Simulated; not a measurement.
GeCl4: crystal against free molecules

Theory: DFT PBE+D3(BJ), scalar-relativistic, plane waves, PAW.

Cutoff 420 eV; k points 2×4×2 on the computed 20-atom cell (Γ-centred); Gaussian smearing, width 0.02 eV; no spin polarisation.

The relaxed primitive cell holds 4 GeCl4 (symmetry kept; residual pressure -0.01 GPa). Each molecule is also computed alone in a box with 9 Å or more between images, first as cut from the crystal, then relaxed.

```cif
data_structure
_symmetry_space_group_name_H-M 'P 1'
_symmetry_Int_Tables_number 1
_cell_length_a 9.6930
_cell_length_b 6.4739
_cell_length_c 9.7730
_cell_angle_alpha 90.000
_cell_angle_beta 102.489
_cell_angle_gamma 90.000
_cell_volume 598.76
loop_
_atom_site_label
_atom_site_type_symbol
_atom_site_fract_x
_atom_site_fract_y
_atom_site_fract_z
_atom_site_occupancy
Ge1 Ge 0.25191 0.57577 0.63749 1
Ge2 Ge 0.74809 0.07577 0.86251 1
Ge3 Ge 0.74809 0.42423 0.36251 1
Ge4 Ge 0.25191 0.92423 0.13749 1
Cl1 Cl 0.30440 0.42045 0.46292 1
Cl2 Cl 0.69560 0.92045 0.03708 1
Cl3 Cl 0.69560 0.57955 0.53708 1
Cl4 Cl 0.30440 0.07955 0.96292 1
Cl5 Cl 0.43048 0.57323 0.80952 1
Cl6 Cl 0.56952 0.07323 0.69048 1
Cl7 Cl 0.56952 0.42677 0.19048 1
Cl8 Cl 0.43048 0.92677 0.30952 1
Cl9 Cl 0.07972 0.41974 0.69721 1
Cl10 Cl 0.92028 0.91974 0.80279 1
Cl11 Cl 0.92028 0.58026 0.30279 1
Cl12 Cl 0.07972 0.08026 0.19721 1
Cl13 Cl 0.19140 0.88692 0.58124 1
Cl14 Cl 0.80860 0.38692 0.91876 1
Cl15 Cl 0.80860 0.11308 0.41876 1
Cl16 Cl 0.19140 0.61308 0.08124 1
```

The lattice energy is -0.507 eV (-48.9 kJ/mol) a molecule against the relaxed free molecules, without zero-point or thermal terms. Free molecules keep the site symmetry that they have in the crystal, and one conformer stands for all of a formula. The molecules are strained by 0.000 eV each in the crystal, which takes 149.7 Å³ a molecule. The gap on the mesh is 3.89 eV in the crystal and 4.43 eV between the free molecule's highest filled and lowest empty level.

The start is a cell measured at 193 K (doi:10.1107/S0108270102010351), with 148.78 Å³ a molecule; a static calculation leaves out thermal expansion, so the difference isn't the functional's error alone.

Cost: 3 runs of about 4 core-minutes in all, on Intel Xeon 6975P-C (Granite Rapids) (shared hosts).